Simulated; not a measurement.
The relaxed structure here is a generated cell of Bi: the first start was made by placing the elements on the sites of a structure type, and the end was not matched to a known phase here, so it may be hypothetical. Known forms of Bi include space group No. 166.

The end point of a relaxation of Bi. Space group P6₃/mmc (No. 194). All values below come from PBEsol (plane waves to 420 eV, PAW, scalar-relativistic).

```xyz
4
Lattice="5.3306 0.0000 0.0000 -2.6653 4.6164 0.0000 0.0000 0.0000 6.3008" Properties=species:S:1:pos:R:3 pbc="T T T"
Bi     0.0000     0.0000     4.7256
Bi     0.0000     0.0000     1.5752
Bi     0.0000     3.0776     4.7256
Bi     2.6653     1.5388     1.5752
```

```yaml
volume_per_atom: 38.76 Å³
density: 8.95 g/cm³
band_gap: zero (metallic)
Density of states at the Fermi level: about 0.84 states/eV/atom (0.05 eV Fermi–Dirac broadening, 10×10×8 k-mesh)
shortest_distances: Bi–Bi 3.08 Å
k-mesh: 10×10×8
```

Band energies at high-symmetry points (eV from the Fermi level; labels of this space group; no spin-orbit coupling), from −5 eV up to 1.1 eV:

```tsv
point	energies
Γ	-4.55 -2.88 -2.88 -1.91 -1.91 0.10
M	-3.89 -3.79 -2.06 -1.73 -1.49 -1.31 0.22
K	-3.68 -3.67 -3.67 -0.81 -0.81 -0.07 0.66 0.66
A	-2.34 -2.34 -2.34 -2.34 -1.64 -1.64
L	-3.13 -3.13 -2.41 -2.41 -0.28 -0.28 1.04 1.04
H	-4.02 -4.02 -0.04 -0.04 0.06 0.06 0.40 0.40 0.61 0.61
```

No spin polarisation in the result.

The run could not lose the symmetry of its start, so the end can be a saddle point.

All atoms sit on sites fixed by symmetry, so only the cell could relax.
